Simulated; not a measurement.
Li$_{2}$ZrN$_{2}$:
```
Li2ZrN2
1.0
    3.27890     0.00000     0.00000
   -1.63945     2.83961     0.00000
    0.00000     0.00000     5.42790
Li Zr N
2 1 2
Direct
  0.66667   0.33333   0.38420
  0.33333   0.66667   0.61580
  0.00000   0.00000   0.00000
  0.66667   0.33333   0.77698
  0.33333   0.66667   0.22302
```

Relaxed with r²SCAN. Special points in fractions of this cell's reciprocal vectors: Γ (0.000, 0.000, 0.000); M (0.500, 0.000, 0.000); K (0.333, 0.333, 0.000); A (0.000, 0.000, 0.500); L (0.500, 0.000, 0.500); H (0.333, 0.333, 0.500).

Question: List the band energies nearest the valence-band maximum at these points for r²SCAN in a plane-wave PAW code.

Answer: In eV from the valence-band maximum; about four levels below and three above (degenerate sets whole), none deeper than 8.9 eV; points with the same levels are listed once.

```csv
k,below,above
Γ,-2.84 -2.84 -0.39 0.00 0.00,3.35 3.35 4.09
M,-2.52 -2.30 -1.33 -1.10,2.24 5.65 5.65
K,-3.17 -3.17 -2.15 -2.15 -1.13,3.57 4.94 4.94
A,-2.77 -2.77 -2.00 -0.20 -0.20,3.28 3.28 4.63
L,-2.79 -2.60 -0.77 -0.68,2.12 5.27 5.64
H,-2.77 -2.17 -1.98 -1.98,4.03 4.56 4.56
```

Space group P-3m1. The first step of the workflow began from a Materials Project structure, measured or hypothetical; the Crystallography Open Database copy checked does not list it. Its standing as an ambient phase is unchecked. The r²SCAN relaxation kept the symmetry of its start; its stability against distortions is not shown here. No spin polarisation was allowed. Scalar-relativistic: spin–orbit coupling is off unless named, which matters more the heavier the elements.

Potentials: the later of the program's two PAW sets.
